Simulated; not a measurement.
TiPbO3:
```yaml
crystal:
  lattice:
    - [3.85512, 0.00000, 0.00000]
    - [0.00000, 3.85512, 0.00000]
    - [0.00000, 0.00000, 4.05384]
  atoms:
    - { symbol: Ti, position: [0.50000, 0.50000, 0.57244] }
    - { symbol: Pb, position: [0.00000, 0.00000, 0.10628] }
    - { symbol: O, position: [0.00000, 0.50000, 0.50015] }
    - { symbol: O, position: [0.50000, 0.00000, 0.50015] }
    - { symbol: O, position: [0.50000, 0.50000, 0.01119] }
```

Cartesian axes are those of the cell as given.

Give the high-frequency dielectric tensor and the Born effective charge tensors of the independent atoms from DFPT, LDA (plane waves, PAW).


ε∞:
```
7.62  0.00  0.00
0.00  7.62  0.00
0.00  0.00  7.07
```
Z* of atom 1 (Ti), rows: field, columns: displacement, in e:
```
6.36  0.00  0.00
0.00  6.36  0.00
0.00  0.00  5.50
```
Z* of atom 2 (Pb), rows: field, columns: displacement, in e:
```
3.81  0.00  0.00
0.00  3.81  0.00
0.00  0.00  3.53
```
Z* of atom 3 (O), rows: field, columns: displacement, in e:
```
-5.29   0.00   0.00
 0.00  -2.66   0.00
 0.00   0.00  -2.20
```
Z* of atom 5 (O), rows: field, columns: displacement, in e:
```
-2.22   0.00   0.00
 0.00  -2.22   0.00
 0.00   0.00  -4.64
```

Space group P4mm. The LDA relaxation kept the symmetry of its start. No spin polarisation was allowed. Spin–orbit coupling is left out wherever it is not named.

Potentials: the earlier of the program's two PAW sets. The files were generated under PBE; for other functionals the program regenerates the frozen cores, and for LDA and PBEsol the local potential too.
